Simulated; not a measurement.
# LiBeP, vacancy hop by nudged elastic band

input.yaml:

```yaml
crystal:
  lattice:
    - [7.230846, 0.0, 0.0]
    - [0.0, 7.230846, 0.0]
    - [0.0, 0.0, 6.02937]
  atoms:
    - { symbol: Be, position: [-0.0011259, 0.00134863, -0.00193459] }
    - { symbol: Be, position: [0.25088398, 0.24970285, -0.0066898] }
    - { symbol: Li, position: [0.25058699, -0.00434122, 0.65443997] }
    - { symbol: Li, position: [0.00295835, 0.24731219, 0.34290509] }
    - { symbol: P, position: [0.24938883, -0.00316133, 0.21409127] }
    - { symbol: P, position: [0.00230521, 0.25601972, 0.78169766] }
    - { symbol: Be, position: [0.00071432, 0.50188879, 0.00451687] }
    - { symbol: Be, position: [0.25177015, 0.74957757, -0.00127189] }
    - { symbol: Li, position: [0.25438015, 0.4981738, 0.65965414] }
    - { symbol: Li, position: [0.0031803, 0.74959889, 0.34431242] }
    - { symbol: P, position: [0.25051112, 0.49805324, 0.21923868] }
    - { symbol: P, position: [-0.0009757, 0.74915255, 0.77605464] }
    - { symbol: Be, position: [0.50395447, 0.0006655, -0.00305575] }
    - { symbol: Be, position: [0.74997997, 0.24673554, -0.00211634] }
    - { symbol: Li, position: [0.50108817, 0.25006699, 0.34021864] }
    - { symbol: P, position: [0.75083082, -0.00408861, 0.2177974] }
    - { symbol: P, position: [0.49618295, 0.25001166, 0.78421105] }
    - { symbol: Be, position: [0.49996366, 0.50241696, 0.00344277] }
    - { symbol: Be, position: [0.74911677, 0.75532409, -0.00439788] }
    - { symbol: Li, position: [0.75409778, 0.49748882, 0.66067804] }
    - { symbol: Li, position: [0.49705112, 0.74805113, 0.33950223] }
    - { symbol: P, position: [0.75373357, 0.50081862, 0.21782439] }
    - { symbol: P, position: [0.49533507, 0.74936473, 0.78044764] }
kpoints:
  mp_grid: { grid: [2, 2, 2] }
magnetization:
  spin_polarized: false
scf:
  occupations: { method: gaussian, width: 0.1 }
hamiltonian:
  pseudopotentials: { kind: paw }
  xc: pbe
basis:
  ecutwfc: 420
neb:
  images: 3
  relax_end_points: true
  climbing: true
  f_tol: 0.1
  max_iterations: 40
  order_check: false
  final_atoms:
    - { symbol: Be, position: [-0.0011259, 0.00134863, -0.00193459] }
    - { symbol: Be, position: [0.25088398, 0.24970285, -0.0066898] }
    - { symbol: Li, position: [0.25058699, -0.00434122, 0.65443997] }
    - { symbol: Li, position: [0.00295835, 0.24731219, 0.34290509] }
    - { symbol: P, position: [0.24938883, -0.00316133, 0.21409127] }
    - { symbol: P, position: [0.00230521, 0.25601972, 0.78169766] }
    - { symbol: Be, position: [0.00071432, 0.50188879, 0.00451687] }
    - { symbol: Be, position: [0.25177015, 0.74957757, -0.00127189] }
    - { symbol: Li, position: [0.25438015, 0.4981738, 0.65965414] }
    - { symbol: Li, position: [0.0031803, 0.74959889, 0.34431242] }
    - { symbol: P, position: [0.25051112, 0.49805324, 0.21923868] }
    - { symbol: P, position: [-0.0009757, 0.74915255, 0.77605464] }
    - { symbol: Be, position: [0.50395447, 0.0006655, -0.00305575] }
    - { symbol: Be, position: [0.74997997, 0.24673554, -0.00211634] }
    - { symbol: Li, position: [0.50108817, 0.25006699, 0.34021864] }
    - { symbol: P, position: [0.75083082, -0.00408861, 0.2177974] }
    - { symbol: P, position: [0.49618295, 0.25001166, 0.78421105] }
    - { symbol: Be, position: [0.49996366, 0.50241696, 0.00344277] }
    - { symbol: Be, position: [0.74911677, 0.75532409, -0.00439788] }
    - { symbol: Li, position: [0.74868376, 0.00086786, 0.6587682] }
    - { symbol: Li, position: [0.49705112, 0.74805113, 0.33950223] }
    - { symbol: P, position: [0.75373357, 0.50081862, 0.21782439] }
    - { symbol: P, position: [0.49533507, 0.74936473, 0.78044764] }
```

Run with:

```bash
dft run input.yaml --threads 4 --pin off --max-ram 8192MiB --backend cpu --events-out ev --progress --plain --runs-dir out
```

Origin of the cell: a database entry, scaled a little.

The cell is 2×2×1 cells of LiBeP with one Li taken out; atom 20 (Li) hops into the empty site, 3.59 Å away before the end points are relaxed. All atoms were shaken by about 0.02 Å first.

Output (shortened):

```
SCF iter   1: F=—  HF=-8232.691773 eV  Δρ=2.11e-3  dr2=2.23e-2  defer=7
SCF iter   2: F=—  HF=-8232.687784 eV  Δρ=1.22e-3  dr2=7.81e-3  defer=8
SCF iter   3: F=—  HF=-8232.685965 eV  Δρ=2.43e-4  dr2=4.42e-4  defer=8
SCF iter   4: F=—  HF=-8232.685898 eV  Δρ=1.14e-4  dr2=1.24e-4  defer=8
SCF iter   5: F=—  HF=-8232.685883 eV  Δρ=2.84e-5  dr2=7.66e-6  defer=8
SCF iter   6: F=—  HF=-8232.685739 eV  Δρ=9.39e-6  dr2=6.04e-7  defer=8
SCF iter   7: F=-8232.685739 eV  HF=-8232.685739 eV  Δρ=2.66e-6  dr2=6.52e-8
NEB iter   1: max|band force component| = 2.885e0 eV/Å  barrier→ = 1.6848 eV  barrier← = 1.6847 eV  Δτ_max = 0.1981 Å  (42 SCF iters)
NEB iter   2: max|band force component| = 1.980e0 eV/Å  barrier→ = 1.0617 eV  barrier← = 1.0616 eV  Δτ_max = 0.2000 Å  (22 SCF iters)
NEB iter   3: max|band force component| = 8.975e-1 eV/Å  barrier→ = 0.7192 eV  barrier← = 0.7192 eV  Δτ_max = 0.1983 Å  (21 SCF iters)
NEB iter   4: max|band force component| = 1.329e-1 eV/Å  barrier→ = 0.6199 eV  barrier← = 0.6199 eV  CI = image 2  Δτ_max = 0.0316 Å  (22 SCF iters)
NEB iter   5: max|band force component| = 2.873e-2 eV/Å  barrier→ = 0.6113 eV  barrier← = 0.6113 eV  CI = image 2  Δτ_max = 0.0000 Å  (16 SCF iters)
--- NEB band (5 images, 5 band iterations, 123 SCF iterations, 46 more in tests of the images' electronic states and relaxations of end points) ---
  forward barrier  = 0.611306 eV
  backward barrier = 0.611294 eV
  lagrangian_above_aufbau_ev (what the smearing adds, to first order; not taken off the barriers): saddle image -0.006641 eV, end points -0.017023 and -0.017146 eV
  climbing image's point = of an order that was not read
  energies are F+E_penalty+E_count in eV, relative to image 0
  image     s (Å)  Δ vs image 0  max|band force component| (eV/Å)
      0    0.0000      0.000000                                 —
      1    0.9872      0.387290                          1.500e-2
  *   2    1.9746      0.611306                          2.873e-2
      3    2.9617      0.388005                          1.492e-2
      4    3.9486      0.000013                                 —
```

The converged band:

```json
{"image": "0", "path over all atoms (Å)": "0.00", "ΔF (eV)": "0.000", "Li x": "5.43", "y": "3.61", "z (Å)": "3.88"}
{"image": "1", "path over all atoms (Å)": "0.99", "ΔF (eV)": "0.387", "Li x": "5.43", "y": "2.74", "z (Å)": "3.56"}
{"image": "2", "path over all atoms (Å)": "1.97", "ΔF (eV)": "0.611", "Li x": "5.43", "y": "1.81", "z (Å)": "3.28"}
{"image": "3", "path over all atoms (Å)": "2.96", "ΔF (eV)": "0.388", "Li x": "5.43", "y": "0.87", "z (Å)": "3.56"}
{"image": "4", "path over all atoms (Å)": "3.95", "ΔF (eV)": "0.000", "Li x": "5.43", "y": "0.00", "z (Å)": "3.88"}
```

Highest image (2), forces in eV/Å:

```xyz
23
Lattice="7.231 0.000 0.000 0.000 7.231 0.000 0.000 0.000 6.029" Properties=species:S:1:pos:R:3:forces:R:3 pbc="T T T" image=2
Be   -0.001   -0.010    0.003    0.001    0.009   -0.004
Be    1.812    1.805    0.007    0.000    0.000    0.007
Li    1.812   -0.058    3.930    0.000   -0.016   -0.007
Li    0.276    1.805    2.095    0.013    0.000   -0.007
P     1.812   -0.021    1.346    0.000    0.018   -0.006
P     0.058    1.805    4.738    0.028    0.000    0.011
Be   -0.001    3.620    0.003    0.001   -0.009   -0.004
Be    1.812    5.421    0.059    0.000    0.000    0.007
Li    1.812    3.668    3.930    0.000    0.016   -0.007
Li   -0.163    5.421    2.257    0.011    0.000    0.015
P     1.812    3.631    1.346    0.000   -0.018   -0.006
P     0.014    5.421    4.775   -0.001    0.000   -0.015
Be    3.625   -0.010    0.003   -0.001    0.009   -0.004
Be    5.427    1.805   -0.098    0.000    0.000    0.029
Li    3.347    1.805    2.095   -0.013    0.000   -0.007
P     5.427    0.053    1.307    0.000   -0.019   -0.015
P     3.565    1.805    4.738   -0.028    0.000    0.011
Be    3.625    3.620    0.003   -0.001   -0.009   -0.004
Be    5.427    5.421   -0.020    0.000    0.000    0.020
Li    5.427    1.806    3.285    0.000    0.000   -0.004
Li    3.786    5.421    2.257   -0.011    0.000    0.015
P     5.427    3.558    1.307    0.000    0.019   -0.015
P     3.610    5.421    4.775    0.001    0.000   -0.015
```

Barrier of this path: 0.61 eV forwards, 0.61 eV backwards, after 5 band iterations.

Caveats: no moments, though an odd count or open d shells may carry them; the k mesh is coarse if the cell is a metal; a small cell with a neutral vacancy and no spin, whose shape can make like sites unlike; the cell is held at a rescaled volume, and strain moves barriers; the hop was drawn among near neighbours and need not be the easiest path; few images and a loose tolerance, and neither the top nor the ends were tested for their order.

It ran for 68 s on 4 threads of Arm Neoverse V1, with other jobs on the host, peak memory 1.2 GiB, from the program's own first density.
